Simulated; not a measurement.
Simulated powder pattern, Cu Kα, λ = 1.54184 Å (kinematic, ideal powder, no thermal factors, no anomalous dispersion; the 30 strongest lines at most, above 1 %, up to 2θ = 90°):

```json
[
 {"2θ (°)": "14.74", "I/Imax (%)": "30"},
 {"2θ (°)": "26.80", "I/Imax (%)": "3.1"},
 {"2θ (°)": "30.73", "I/Imax (%)": "100"},
 {"2θ (°)": "40.46", "I/Imax (%)": "53"},
 {"2θ (°)": "45.28", "I/Imax (%)": "4.3"},
 {"2θ (°)": "47.34", "I/Imax (%)": "33"},
 {"2θ (°)": "49.85", "I/Imax (%)": "7.8"},
 {"2θ (°)": "53.40", "I/Imax (%)": "16"},
 {"2θ (°)": "57.50", "I/Imax (%)": "16"},
 {"2θ (°)": "61.76", "I/Imax (%)": "4.5"},
 {"2θ (°)": "63.99", "I/Imax (%)": "13"},
 {"2θ (°)": "67.58", "I/Imax (%)": "7.7"},
 {"2θ (°)": "68.55", "I/Imax (%)": "1.3"},
 {"2θ (°)": "74.11", "I/Imax (%)": "5.9"},
 {"2θ (°)": "77.59", "I/Imax (%)": "14"},
 {"2θ (°)": "81.32", "I/Imax (%)": "12"},
 {"2θ (°)": "83.33", "I/Imax (%)": "13"},
 {"2θ (°)": "86.02", "I/Imax (%)": "5.9"},
 {"2θ (°)": "88.11", "I/Imax (%)": "5.6"},
 {"2θ (°)": "90.00", "I/Imax (%)": "1.5"}
]
```

The pattern belongs to a structure relaxed with PBE+D3(BJ) (plane waves, PAW).

The compound is SnSe2.

Q: Give the crystal system and the lattice parameters.

A: trigonal, P-3m1; a = 3.841 Å, c = 6.008 Å.

Symmetry was held in the PBE+D3(BJ) relaxation; of distortions, only those at the zone centre were tested. Scalar-relativistic: spin–orbit coupling is off unless named, which matters more the heavier the elements.

Potentials: the later of the program's two PAW sets.
